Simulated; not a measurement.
TiFe (CsCl type, space group No. 221), a = 2.954 Å, b = 2.954 Å, c = 2.954 Å, α = 90.00°, β = 90.00°, γ = 90.00°.

Relaxed with PBE.

Task: Which orbitals make up the states near the Fermi level in PBE in a plane-wave PAW code?

Result: Within 0.5 eV of the Fermi level: Fe 3d 57 %, Ti 3d 32 %, outside the projected shells 6 %. Projections are on Löwdin-orthogonalised atomic valence shells; empty p or d shells of many metals are not among them.

Task: Tabulate the density of states.

Result: States/eV per cell of 2 atoms, in 0.25 eV bins, energy from the Fermi level.

```
E (eV)  total  Fe 3d  Ti 3d  Ti 4s
------  -----  -----  -----  -----
-7.60    0.00   0.00   0.00   0.00
-7.35    0.04   0.00   0.00   0.02
-7.10    0.08   0.00   0.00   0.05
-6.85    0.11   0.00   0.00   0.06
-6.60    0.14   0.00   0.00   0.07
-6.35    0.16   0.00   0.00   0.09
-6.10    0.19   0.00   0.00   0.10
-5.85    0.22   0.00   0.01   0.11
-5.60    0.25   0.01   0.01   0.12
-5.35    0.28   0.01   0.01   0.13
-5.10    0.33   0.02   0.02   0.15
-4.85    0.38   0.03   0.03   0.16
-4.60    0.46   0.04   0.05   0.17
-4.35    0.60   0.08   0.10   0.18
-4.10    1.34   0.33   0.42   0.19
-3.85    1.28   0.32   0.39   0.14
-3.60    1.33   0.55   0.46   0.11
-3.35    2.39   1.10   0.79   0.31
-3.10    3.52   1.82   1.14   0.32
-2.85    2.51   1.45   0.77   0.16
-2.60    1.86   1.22   0.50   0.07
-2.35    1.63   1.13   0.41   0.01
-2.10    6.13   4.35   1.58   0.01
-1.85    3.95   2.83   0.93   0.02
-1.60    4.29   3.06   0.94   0.05
-1.35    5.68   4.03   1.16   0.14
-1.10    4.52   3.16   0.89   0.19
-0.85    2.26   1.65   0.33   0.09
-0.60    1.25   0.88   0.17   0.06
-0.35    0.48   0.19   0.14   0.04
-0.10    0.43   0.16   0.17   0.02
0.15     0.87   0.53   0.27   0.01
0.40     2.48   1.55   0.79   0.02
0.65     3.86   1.89   1.67   0.08
0.90     4.11   1.49   2.36   0.06
1.15     4.04   1.22   2.54   0.03
1.40     4.16   1.14   2.70   0.02
1.65     3.27   0.59   2.40   0.03
1.90     2.00   0.29   1.62   0.02
2.15     1.43   0.22   1.13   0.03
2.40     1.36   0.22   1.05   0.03
2.65     2.60   0.37   2.13   0.03
2.90     4.22   0.67   3.43   0.04
3.15     2.62   0.41   2.08   0.04
3.40     0.88   0.08   0.67   0.04
3.65     0.39   0.06   0.20   0.04
3.90     0.42   0.05   0.21   0.04
4.15     0.55   0.04   0.26   0.08
4.40     1.16   0.04   0.57   0.31
4.65     0.87   0.04   0.35   0.20
```

Space group Pm-3m (CsCl type). The workflow started from an entry of the Crystallography Open Database (COD). Whether it is the stable phase at ambient conditions was not checked. The cell was relaxed with PBE under the symmetry of its start; whether a distortion lowers the energy is not shown. The workflow began spin-polarised and lost its moments.

Potentials: the later of the program's two PAW sets.
